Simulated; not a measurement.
**Cd started on a Ba site next to Ba started on a Ti site in cubic perovskite BaTiO3, 40 atoms, charge 0**

All numbers below come from DFT, PBEsol, PAW, plane waves.

Command:

```sh
dft run in.yaml --threads 4 --pin off --max-ram 42750MiB --runs-dir r --events-out ev --progress --plain --backend cuda --devices 0, --max-vram 37GiB
```

The input less its lattice and atoms:

```yaml
crystal:
  symmetry: { detect: false }
kpoints:
  mp_grid: { grid: [1, 1, 1], shift: [0.25, 0.25, 0.25] }
hamiltonian:
  xc: pbesol
scf:
  occupations: { method: fermi_dirac, width: 0.01 }
relax:
  f_tol: 0.03
  max_steps: 80
  escape_saddle: false
  adjacent_minimum: "off"
output:
  forces: true
  eigenvalues: true
  populations: true
  write_density: true
  write_potential: true
  elf: true
  volumetric_format: npy
```

Start:

```
Ba Cd Ti O
1.0
     7.94042    0.00000    0.00000
     0.00000    7.94042    0.00000
     0.00000    0.00000    7.94042
Ba Cd Ti O
8 1 7 24
Direct
  0.99745 0.00100 0.99527
  0.99630 0.99945 0.49599
  0.99808 0.50119 0.00162
  0.99630 0.50331 0.50126
  0.49948 0.99911 0.00080
  0.49382 0.99787 0.50245
  0.49624 0.50054 0.99812
  0.24811 0.24602 0.25046
  0.50038 0.50084 0.49711
  0.25433 0.25299 0.75173
  0.25230 0.74826 0.25341
  0.25123 0.74734 0.75179
  0.74800 0.24781 0.24670
  0.75046 0.25236 0.74995
  0.74684 0.74514 0.25068
  0.75140 0.75048 0.75261
  0.25429 0.24730 0.00223
  0.24427 0.25088 0.49935
  0.24949 0.74916 0.00233
  0.25186 0.75265 0.49697
  0.74983 0.25663 0.00143
  0.74991 0.24203 0.50336
  0.74870 0.74448 0.99975
  0.74887 0.75303 0.50278
  0.00049 0.25068 0.25329
  0.99756 0.24839 0.75190
  0.99736 0.74870 0.24636
  0.00439 0.75217 0.74797
  0.50418 0.25218 0.25050
  0.50284 0.25355 0.74950
  0.49701 0.75260 0.24819
  0.49932 0.75011 0.74872
  0.24539 0.00252 0.24820
  0.25035 0.99841 0.74650
  0.24902 0.49915 0.24742
  0.24772 0.50211 0.75022
  0.74772 0.00017 0.24710
  0.75264 0.00050 0.75131
  0.75302 0.50061 0.24920
  0.74868 0.50038 0.75302
```

Steps:

```
 step  energy less the first (eV)  largest force component (eV/Å)
start                       0.000                           7.080
    1                      -3.817                           2.526
    2                      -4.093                           3.081
    3                      -4.869                           1.611
    4                      -5.391                           1.129
    5                      -5.879                           1.405
    6                      -6.243                           1.488
    7                      -6.709                           0.735
    8                      -6.842                           0.766
    9                      -7.120                           0.814
   10                      -7.328                           1.075
   11                      -7.790                           2.482
   12                      -8.275                           1.154
   13                      -8.457                           0.485
   14                      -8.548                           0.158
   15                      -8.558                           0.062
   16                      -8.560                           0.064
   17                      -8.561                           0.022
```

A structure on the way, about -7.12 eV from the start:

```
Ba Cd Ti O
1.0
     7.94042    0.00000    0.00000
     0.00000    7.94042    0.00000
     0.00000    0.00000    7.94042
Ba Cd Ti O
8 1 7 24
Direct
  0.00565 0.99829 0.99724
  0.99982 0.99553 0.49500
  0.00072 0.49769 0.99302
  0.99963 0.49919 0.49777
  0.50165 0.98685 0.98584
  0.50505 0.99143 0.50530
  0.50611 0.50965 0.98777
  0.30983 0.25694 0.24822
  0.51516 0.53905 0.54326
  0.26443 0.26147 0.74101
  0.26400 0.74349 0.25353
  0.24810 0.75413 0.74929
  0.76061 0.24413 0.24261
  0.75145 0.25217 0.74043
  0.75321 0.73819 0.25128
  0.75905 0.75298 0.75114
  0.24773 0.22623 0.96869
  0.20333 0.23783 0.52203
  0.25073 0.74681 0.98792
  0.25893 0.73730 0.49767
  0.71314 0.25204 0.00866
  0.76792 0.24516 0.50553
  0.74611 0.74929 0.99153
  0.73884 0.74472 0.49796
  0.98069 0.23543 0.23455
  0.98087 0.25174 0.76438
  0.98233 0.77040 0.24822
  0.99627 0.74461 0.74218
  0.54599 0.32988 0.37851
  0.49917 0.24674 0.73279
  0.49905 0.72961 0.24356
  0.49942 0.74203 0.74293
  0.24749 0.97312 0.24494
  0.25047 0.98570 0.73864
  0.19607 0.52529 0.23695
  0.25492 0.49722 0.74458
  0.71523 0.00895 0.24904
  0.74525 0.99453 0.74873
  0.77214 0.50676 0.23902
  0.73908 0.49949 0.74583
```

End:

```
Ba Cd Ti O
1.0
     7.94042    0.00000    0.00000
     0.00000    7.94042    0.00000
     0.00000    0.00000    7.94042
Ba Cd Ti O
8 1 7 24
Direct
  0.00929 0.00017 0.99942
  0.00103 0.99617 0.49302
  0.00514 0.49971 0.99322
  0.00520 0.49675 0.49461
  0.49711 0.98570 0.98748
  0.50251 0.98598 0.50801
  0.49921 0.51501 0.98192
  0.32930 0.26097 0.25430
  0.50103 0.55347 0.53605
  0.26641 0.25719 0.74065
  0.26243 0.74574 0.25593
  0.24514 0.75525 0.75099
  0.76645 0.24754 0.23558
  0.74820 0.25918 0.76105
  0.75186 0.73460 0.25098
  0.75750 0.75741 0.75241
  0.23519 0.24451 0.96857
  0.21255 0.22896 0.52003
  0.24613 0.74221 0.98447
  0.25717 0.74261 0.49581
  0.72129 0.24918 0.00145
  0.74874 0.25490 0.50165
  0.74681 0.75119 0.98920
  0.73493 0.73722 0.49391
  0.98415 0.23992 0.24183
  0.97455 0.25132 0.75070
  0.97817 0.76469 0.24992
  0.99592 0.73832 0.73812
  0.59145 0.30535 0.42645
  0.49924 0.23184 0.74473
  0.49679 0.73355 0.24168
  0.49863 0.75024 0.74678
  0.24252 0.97418 0.23424
  0.24343 0.98616 0.74423
  0.20605 0.52448 0.23422
  0.26403 0.49742 0.73055
  0.71435 0.01542 0.24823
  0.75009 0.99119 0.74323
  0.75529 0.50120 0.22770
  0.73036 0.49519 0.74427
```

The run converged.

Time: 16 s of wall time on one NVIDIA H100 with 4 processor threads, on a host shared with other runs; peak host memory 1.4 GiB.

(1) How much energy did the relaxation gain, and which atom moved most?

The run had no spin, and a state with a moment may lie lower. The one k point has no symmetry partners, which can distort the end along one axis.

Answers

(1) 8.56 eV in 17 steps, from a start with small random displacements (the gain also holds any tilting of the ideal host); atom 29 (O) moved 1.62 Å, the median atom 0.16 Å (drift of the whole cell removed).
